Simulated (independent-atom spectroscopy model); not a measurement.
Li₆CoCl₈: microprobe k-ratios

Material: Li₆CoCl₈, density 2.364 g/cm³ (from a cell in the Crystallography Open Database). k-ratios are calculated against notional pure-element standards by Monte Carlo with 8000 tracks; absorption is included, secondary fluorescence is not, and H to Be give no line.

Beam 20 keV at normal incidence, take-off angle 40°.

```
 line  mass share (%)  k-ratio  k / mass fraction  escaping fraction  mean depth (nm)
Co Kα            15.3    0.137               0.89               0.95             1000
Cl Kα            73.8    0.707               0.96               0.88             1200
```

Run: 0.55 s of CPU time on 1 thread of Intel(R) Xeon(R) Processor @ 2.60GHz (shared host), peak memory 0.87 GiB. The time includes the standards where they had not yet been cached.
